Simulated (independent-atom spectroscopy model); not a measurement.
Simulated: angle-resolved photoelectron peak ratio of a uniform film on a substrate, with effective attenuation lengths from TPP-2M inelastic mean free paths (nominal band gaps) corrected for elastic scattering by the single-scattering albedo, Dirac-Hartree-Slater cross sections, magic-angle geometry in the dipole approximation. Angles are from the surface normal. Film GaP (3.98 g/cm³) on Si (2.33 g/cm³), photon energy 5414.7 eV, peaks P 1s (film) and Si 1s (substrate).

Attenuation lengths: 5.40 nm for the film peak in the film, 5.84 nm for the substrate peak in the film and 6.42 nm in the substrate.

Task: The model is R = R∞·[1 − exp(−d/(L_f cos θ))]/exp(−d/(L_s cos θ)), with L_f and L_s the lengths of the film and substrate peaks in the film, and R∞ = 0.5172 the ratio of the two bulk signals. How thick is the film?

| emission angle (°) | film/substrate ratio |
| --- | --- |
| 0 | 26.1 |
| 10 | 27.8 |
| 20 | 33.7 |
| 30 | 48.3 |
| 40 | 87.8 |
| 45 | 135 |
| 50 | 236 |

Result: d = 23 nm. At normal emission 1 − exp(−d/L_f) = 0.986 and exp(−d/L_s) = 0.0195, which gives R ≈ 26.1.
